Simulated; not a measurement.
AlSn$_{2}$Sb:
```yaml
crystal:
  lattice:
    - [2.26739, 1.30908, 7.34190]
    - [-2.26739, 1.30908, 7.34190]
    - [0.00000, -2.61816, 7.34190]
  atoms:
    - { symbol: Al, position: [0.99171, 0.99171, 0.99171] }
    - { symbol: Sb, position: [0.11617, 0.11617, 0.11617] }
    - { symbol: Sn, position: [0.50647, 0.50647, 0.50647] }
    - { symbol: Sn, position: [0.63569, 0.63569, 0.63569] }
```

Relaxed with r²SCAN.

**Question.** Give the Bader charges and basin volumes of the independent atoms, the unnamed program at the r²SCAN level (PAW).

**Answer.** 

```
atom  Bader charge (e)  Bader volume (Å³)
----  ----------------  -----------------
Al1              +1.52               13.2
Sb2              -0.58               40.6
Sn3              +0.27               32.5
Sn4              -1.21               44.4
```

Space group R3m. The start of the workflow was typed in or built on a structure type; neither database checked (COD, Materials Project) lists it. Its standing as an ambient phase is unchecked. Symmetry was held in the r²SCAN relaxation; its stability against distortions is not shown here. The volume moved by 33 % from the start of the relaxation. Scalar-relativistic: spin–orbit coupling is off unless named, which matters more the heavier the elements.

Potentials: the earlier of the program's two PAW sets. The files were generated under PBE; for other functionals the program regenerates the frozen cores, and for LDA and PBEsol the local potential too.
